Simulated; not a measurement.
An input:

Input:
```yaml
crystal:
  lattice:
    - [-1.5982749722, 1.5982749722, 1.3529074869]
    - [1.5982749722, -1.5982749722, 1.3529074869]
    - [1.5982749722, 1.5982749722, -1.3529074869]
  atoms:
    - { symbol: Ru, position: [0.0, 0.0, 0.0], spin: 0.52 }
kpoints:
  mp_grid: { grid: [20, 20, 20] }
  band_path:
    path:
      - [[0.0, 0.0, 0.0], [0.0, 0.0, 0.5], [-0.5, 0.5, 0.5], [0.0, 0.0, 0.0], [0.4291320151, 0.4291320151, -0.4291320151]]  # Γ-X-M-Γ-Z
      - [[-0.4291320151, 0.5708679849, 0.4291320151], [-0.5, 0.5, 0.5]]  # Z_0-M
      - [[0.0, 0.0, 0.5], [0.25, 0.25, 0.25], [0.0, 0.5, 0.0], [0.0, 0.0, 0.0]]  # X-P-N-Γ
    npoints: 14
basis: { xc_grid: 2 }
hamiltonian:
  xc: pbesol
  pseudopotentials: { kind: paw }
magnetization: { spin_polarized: true }
scf:
  n_extra_bands: 9
  convergence: { dr2_threshold: 0.0000000001 }
  occupations: { method: gaussian, width: 0.1 }
checkpoint: { write: metal.run }
output:
  forces: true
  stress: true
  eigenvalues: true
  cutoff_correction: 700 eV
  dos:
    e_range: [-15.0, 12.0]
    de: 0.05
    nscf_kmesh: { grid: [30, 30, 30] }
    projected: { site_lists: { cell: [Ru] } }
```

### Question
How many symmetry operations and irreducible k-points will the run report?

### Answer
16 operations, 641 of 8000 k-points.

### Question
With a cutoff of 420 eV, how many plane waves at Γ?

### Answer
273.

It took very roughly 60 core-seconds on shared server cores.

Space group I4/mmm (body-centred tetragonal). The start of the workflow was typed in or built on a structure type; neither database checked (COD, Materials Project) lists it. It is not the phase usual at ambient conditions (space group No. 194). The PBEsol relaxation kept the symmetry of its start; its stability against distortions is not shown here. The final state is ferromagnetic, chosen from 4 collinear starts compared on coarse meshes (ties went to the first, and starts can fall back to one state), not a proven ground state.

Potentials: the later of the program's two PAW sets.

The program is a plane-wave DFT code.
